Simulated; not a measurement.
AgBr (rock salt, Fm-3m), a = 5.7848 Å, b = 5.7848 Å, c = 5.7848 Å, α = 90.00°, β = 90.00°, γ = 90.00°; the cell used has 2 atoms.

Relaxed with r²SCAN.

**Question.** Give the optical modes at the zone centre with their infrared and Raman activity from DFPT, r²SCAN (plane waves, PAW).

**Answer.** Transverse frequencies, without the LO–TO term; a row sums one degenerate level.

```
ω (cm⁻¹)  degeneracy  IR ((D/Å)²/amu)  Raman (Å⁴/amu)  activity  symmetry
--------  ----------  ---------------  --------------  --------  --------
83                 3             3.32               0        IR       T1u
```

**Question.** How high does the top mode go among those that the LO–TO term moves?

**Answer.** 127 cm⁻¹ for q along x.

Symmetry was held in the r²SCAN relaxation; phonons on a q-mesh show no instability. No spin polarisation was allowed.

Potentials: the later of the program's two PAW sets.
